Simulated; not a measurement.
MoS₂:
```yaml
crystal:
  lattice:
    - [1.58804, 0.91685, 6.22404]
    - [-1.58804, 0.91685, 6.22404]
    - [0.00000, -1.83371, 6.22404]
  atoms:
    - { symbol: Mo, position: [0.00000, 0.00000, 0.00000] }
    - { symbol: S, position: [0.74977, 0.74977, 0.74977] }
    - { symbol: S, position: [0.58353, 0.58353, 0.58353] }
```

Relaxed with r²SCAN+D4.

Q: Give the Bader charges and volumes of the independent atoms, from the unnamed program at the r²SCAN+D4 level (PAW).

A: 

```json
[
 {"atom": "Mo1", "Bader charge (e)": "+1.31", "Bader volume (Å³)": "12.4"},
 {"atom": "S2", "Bader charge (e)": "-0.66", "Bader volume (Å³)": "21.0"},
 {"atom": "S3", "Bader charge (e)": "-0.66", "Bader volume (Å³)": "21.0"}
]
```

Space group R3m. The r²SCAN+D4 relaxation kept the symmetry of its start; of distortions, only those at the zone centre were tested. No spin polarisation was allowed.

Potentials: the later of the program's two PAW sets.
